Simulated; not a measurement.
Input and command of a calculation (plane waves; scalar-relativistic PAW potentials unless the input names others):

```yaml
crystal:
  lattice:
    - [14.9, 0.0, 0.0]
    - [0.0, 14.1, 0.0]
    - [0.0, 0.0, 11.9]
  atoms:
    - { symbol: B, position: [0.4525996456, 0.4710806773, 0.537698524], spin: 2.0 }
    - { symbol: B, position: [0.6673475326, 0.4710806773, 0.537698524] }
    - { symbol: B, position: [0.5599735891, 0.6676096965, 0.537698524] }
    - { symbol: P, position: [0.4525996456, 0.3400613312, 0.4816292071] }
    - { symbol: P, position: [0.3452257021, 0.5365903504, 0.4816292071] }
    - { symbol: P, position: [0.5599735891, 0.5365903504, 0.4816292071] }
    - { symbol: H, position: [0.4525996456, 0.4710806773, 0.637698524] }
    - { symbol: H, position: [0.6673475326, 0.4710806773, 0.637698524] }
    - { symbol: H, position: [0.6673475326, 0.3917022167, 0.5037287616] }
    - { symbol: H, position: [0.7324003556, 0.5107699076, 0.5037287616] }
    - { symbol: H, position: [0.5599735891, 0.6676096965, 0.637698524] }
    - { symbol: H, position: [0.494920766, 0.7072989268, 0.5037287616] }
    - { symbol: H, position: [0.6250264122, 0.7072989268, 0.5037287616] }
    - { symbol: H, position: [0.3749735878, 0.2927010732, 0.5221645539] }
    - { symbol: H, position: [0.5302257034, 0.2927010732, 0.5221645539] }
    - { symbol: H, position: [0.4525996456, 0.3400613312, 0.362301476] }
    - { symbol: H, position: [0.2675996444, 0.4892300924, 0.5221645539] }
    - { symbol: H, position: [0.3452257021, 0.6313108664, 0.5221645539] }
    - { symbol: H, position: [0.3452257021, 0.5365903504, 0.362301476] }
    - { symbol: H, position: [0.5599735891, 0.5365903504, 0.362301476] }
basis:
  ecutwfc: 420
kpoints:
  mp_grid: { grid: [1, 1, 1] }
hamiltonian:
  xc: pbe
scf:
  occupations: { method: gaussian, width: 0.05 }
  max_iter: 100
output:
  forces: true
  eigenvalues: true
relax:
  adjacent_minimum: "off"
  f_tol: 0.03
  max_steps: 40
```

```bash
dft run input.yaml --threads 4 --pin off --max-ram 11264MiB --backend cpu --events-out ev --progress --plain --runs-dir out
```

What will the program do with this input?

The program refuses it, because of a moment without spin polarisation (crystal.atoms[0].spin: not typed → 2.0). Without that key it is accepted.

Abridged log:
```
Error: inconsistent input (magnetization.spin_polarized): false but per-atom `spin:`, `per_species`, `initial_magnetization`, `magnetic_field`, or `spin_locking` is set
```